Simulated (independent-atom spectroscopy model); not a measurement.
# LaI₂: neutron scattering length density

Material: LaI₂, density 6.07 g/cm³ (from a cell in the Crystallography Open Database). Calculated from tabulated bound coherent scattering lengths (real part) and cross sections, with absorption scaled as 1/v; nuclear scattering only.

Wavelength 1.798 Å.

- Scattering length density: 1.75 × 10⁻⁶ Å⁻²
- Critical q: 0.00938 Å⁻¹
- Absorption coefficient: 0.198 cm⁻¹
- Incoherent coefficient: 0.0163 cm⁻¹
- N × coherent cross section (no crystal structure): 0.145 cm⁻¹
- 1/e length, absorption and incoherent: 46.7 mm
- X-ray scattering length density at Cu Kα (rₑNΣf₁, Henke): 42.3 × 10⁻⁶ Å⁻²
